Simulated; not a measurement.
Li (hcp (Mg type)), relaxed and computed with several functionals (plane waves, PAW).

```csv
functional,a (Å),c (Å),V (Å³/atom),B₀ by P(V) fit (GPa),K_Hill (GPa),G_Hill (GPa),"highest Γ mode, no LO–TO term (cm⁻¹)",Θ_D (K)
r²SCAN,3.093,5.064,20.98,13.0,13.0,5.3,322,375
LDA,2.991,4.895,18.96,15.0,15.0,5.8,329,388
PBEsol,[?],[?],[?],[?],[?],[?],[?],[?]
```

### Question
Complete the blanks.

### Answer

- PBEsol, a (Å): 3.053
- PBEsol, c (Å): 5.003
- PBEsol, V (Å³/atom): 20.19
- PBEsol, B₀ by P(V) fit (GPa): 13.7
- PBEsol, K_Hill (GPa): 13.7
- PBEsol, G_Hill (GPa): 5.5
- PBEsol, highest Γ mode, no LO–TO term (cm⁻¹): 319
- PBEsol, Θ_D (K): 380

Not the usual ambient phase: Li, hcp (Mg type). All cells were relaxed under the symmetry of their starts (and spin orders); stability against distortions was not tested throughout.

Potentials: the later of the program's two PAW sets.

The program is a plane-wave DFT code.
